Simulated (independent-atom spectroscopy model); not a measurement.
# Electron backscattering and penetration of SrSn₂Hg₂

Material: SrSn₂Hg₂, density 8.474 g/cm³ (from a DFT-relaxed cell). Monte Carlo simulation with 6000 electron tracks, free-atom Dirac elastic cross sections and the Joy-Luo stopping power; no straggling, secondaries or channelling.

Input settings:

```yaml
task: "sem"
elements: ["Sr", "Sn", "Hg"]
counts: [1, 2, 2]
density: 8.474   # g/cm^3
beam_energy: [2, 15, 25]   # keV
tilt: 0   # deg
```

Beam tilt 0° from the normal.

```
beam (keV)  backscatter coefficient  mean exit energy / beam energy  depth holding 99 % of tracks (nm)  median deposition depth (nm)  radius holding 90 % of exits (nm)
         2                     0.41                            0.72                                 45                            12                                 19
        15                     0.43                            0.76                                740                           210                                380
        25                     0.43                            0.75                               1600                           490                                870
```

Run: 1.5 s of CPU time on 1 thread of Intel(R) Xeon(R) Processor @ 2.60GHz (shared host), peak memory 0.87 GiB.
